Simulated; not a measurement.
ScPd3 in space group I4/mmm (No. 139; Pd on 2b, Pd on 4d, Sc on 2a), DFT-PBEsol with PAW potentials, all energies at zero smearing, with the estimated change up to a 700 eV cutoff added, with one set of potentials and settings (totals compare only within such a set). Cell of 4 atoms (3 Pd, 1 Sc): -22834.575 eV.

```tsv
element	reference phase	E (eV/atom)
Pd	Fm-3m, 1 atoms in the cell	-6906.7071
Sc	P6_3/mmc, 2 atoms in the cell	-2111.3717
```

Formation energy per atom, worked out: (-22834.575 − 3×(-6906.7071) − 1×(-2111.3717))/4 = -0.771 eV/atom (-74 kJ per mol of atoms), at 0 K, without zero-point energy or fitted corrections.

A made-up cell: these elements were put on the sites of a structure type; neither database checked (COD, Materials Project) lists it. COD files the formula under space group No. 221. Whether it is the stable phase at ambient conditions was not checked. The PBEsol relaxation kept the symmetry of its start; its stability against distortions is not shown here. No spin polarisation was allowed. The references are the lowest solids computed at this level, not always the standard phases.

Potentials: the earlier of the program's two PAW sets. The files were generated under PBE; for other functionals the program regenerates the frozen cores, and for LDA and PBEsol the local potential too.
